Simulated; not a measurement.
# How far is this Si2N3 from the hull?

Theory: DFT PBE, scalar-relativistic, plane waves, PAW. All cells share a 420 eV cutoff and Γ-centred k meshes spaced at most about 0.3 Å⁻¹ (about 0.25 or finer for metals, 2π included). No spin polarisation.

Energies over the elements count from the elements' standard structures at the same level (N₂ as a molecule), with no fitted energy shifts.

These are static total energies at zero pressure. Weakly bound directions are ill-defined at this level, which has no dispersion term (Si2N3 P-3m1). In Si2N3 P-3m1 an odd number of electrons in the primitive cell allows no gap without spin; a larger cell or a magnetic state could open one. A magnetic state wasn't ruled out in cells without spin, among them Si2N3 P-3m1.

The competitors are the elements and 2 reference phases of this chemical system (from databases or known types: Si3N4, SiN), relaxed at the same level; other known phases may be missing.

The candidate was reached from: A-type sesquioxide type (P-3m1).

```cif
data_structure
_symmetry_space_group_name_H-M 'P-3m1'
_symmetry_Int_Tables_number 164
_cell_length_a 2.8325
_cell_length_b 2.8325
_cell_length_c 6.5732
_cell_angle_alpha 90.000
_cell_angle_beta 90.000
_cell_angle_gamma 120.000
_cell_volume 45.67
loop_
_atom_site_label
_atom_site_type_symbol
_atom_site_symmetry_multiplicity
_atom_site_Wyckoff_symbol
_atom_site_fract_x
_atom_site_fract_y
_atom_site_fract_z
_atom_site_occupancy
Si1 Si 2 d 0.33333 0.66667 0.20382 1
N1 N 1 a 0.00000 0.00000 0.00000 1
N2 N 2 d 0.33333 0.66667 0.69139 1
```

Task: Where does it stand against these competitors?

Result: Not stable. Its formation energy is -0.193 eV/atom. The lowest competing mixture at this composition is this:

| phase | space group | source | share of atoms | ΔE_f (eV/atom) |
| --- | --- | --- | --- | --- |
| N₂ gas | - | element | 0.0667 | 0.000 |
| Si3N4 | P6_3/m (No. 176) | COD | 0.9333 | -1.061 |

The mixture lies at -0.990 eV/atom, and the candidate lies 0.80 eV/atom above it. The candidate matches no cell in the subsets of the Crystallography Open Database and the Materials Project at hand. Such a cell could exist only far from equilibrium.
